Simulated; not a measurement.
## What DFT gives for ThB6

```
Th B
1.0
     4.15338    0.00000    0.00000
     0.00000    4.15338    0.00000
     0.00000    0.00000    4.15338
Th B
1 6
Direct
  0.50000 0.50000 0.50000
  0.29300 0.00000 0.00000
  0.00000 0.29300 0.00000
  0.70700 0.00000 0.00000
  0.00000 0.70700 0.00000
  0.00000 0.00000 0.29300
  0.00000 0.00000 0.70700
```

Method: PBEsol, no spin polarisation; PAW, plane waves to 420 eV, 8×8×8 Γ-centred mesh, fermi-dirac occupations (width 0.1 eV), atoms fixed.

**Stress.** The pressure is -6.5 GPa (compression positive), so with the atoms held at these fractions the cell would first shrink; the forces are large, so a full relaxation may end otherwise.
**Electronic structure.** It is a metal, with about 1.8 states/eV a cell as the mean within 0.25 eV of the Fermi level, mostly Th f (40 %), B p (35 %) and Th d (21 %).
**Charges.** Bader charges in e: Th +1.92, B -0.32. In the mean Th gives up most and B takes most.
**Formation energy.** -0.44 eV an atom against the elements' usual phases (free molecules for gases, crystals otherwise, with no correction for O₂ or N₂), so it is bound against them; other compounds may still compete. Relaxing would lower it.

Origin: a database entry at a rescaled volume. Caveats: forces this large suggest misplaced atoms in the database entry; atoms or cell far from equilibrium.

Run time: the run behind this (7 atoms in its input) took 30 s (wall time) on one thread (processor not recorded). The program was a development build.
